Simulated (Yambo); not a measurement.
Input:

```xyz
3
Lattice="3.9701 0.0000 0.0000 -1.9851 3.4382 0.0000 0.0000 0.0000 16.1000" Properties=species:S:1:pos:R:3 pbc="T T T"
Br     1.9851     1.1461     1.5517
Br     0.0000     2.2922    -1.5517
Cd     0.0000     0.0000     0.0000
```

Workflow: PBEsol (pw.x of Quantum ESPRESSO, ONCV potentials, no spin-orbit coupling), then G0W0 in Yambo (6×6×1 Γ-centred k mesh, bands 5 to 148 and a 7 Ry block in the screening, 148 bands in G with the Bruneval-Gonze terminator, plasmon pole fitted at 27.2 eV, slab-truncated Coulomb interaction, stochastic integration of W near q = 0).

### Question
Give the PBEsol and G0W0 gaps between the band edges found on this mesh, and say where the edges lie.

### Answer
Edges: Γ → Γ. PBEsol: 3.33 eV; G0W0: 5.79 eV. Nearest settings tried, and what they do to the gap: 95 bands in G: +4 meV; 69 bands in W: +115 meV; 6 Ry block (353 vectors against 475): -9 meV; 3×3×1 mesh: -62 meV. Not varied: cell height. So the settings aren't converged at that level. Spin-orbit splittings are left out.

Geometry relaxed with PBEsol.

This is a model layer cut from the bulk structure; whether it is stable on its own was not checked.
